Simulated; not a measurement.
Li2ZnCl4 (spinel, space group No. 227) under volume change, the unnamed program at the r²SCAN level (PAW), shape and atoms relaxed at each volume.

| V (Å³/atom) | E − E(relaxed) (meV/atom) | P (GPa) | gap on the k-mesh (eV) |
|---|---|---|---|
| 17.845 | 21.6 | 4.29 | 5.17 |
| 18.433 | 9.0 | 2.60 | 5.10 |
| 19.021 | 2.1 | 1.19 | 5.02 |
| 19.610 | 0.0 | 0.01 | 4.96 |
| 20.198 | 1.9 | -0.98 | 4.89 |
| 20.786 | 7.0 | -1.81 | 4.83 |
| 21.375 | 15.0 | -2.50 | 4.77 |

Problem. What does a third-order Birch–Murnaghan fit give for V₀, B₀ and B′?

Solution. V₀ = 19.61 Å³/atom, B₀ = 35.9 GPa, B′ = 4.9.

Problem. How does the gap respond to pressure near equilibrium?

Solution. dE_g/d ln V ≈ -2.2 eV, so dE_g/dP = −(dE_g/d ln V)/B₀ ≈ 63 meV/GPa (for the gap sampled on this mesh).

Space group Fd-3m (spinel). The first step of the workflow began from a Materials Project structure, measured or hypothetical; the Crystallography Open Database files this formula in space group No. 227, but the cells were not matched. Whether it is the stable phase at ambient conditions was not checked. Symmetry was held in the r²SCAN relaxation; whether a distortion lowers the energy is not shown.

Potentials: the later of the program's two PAW sets.
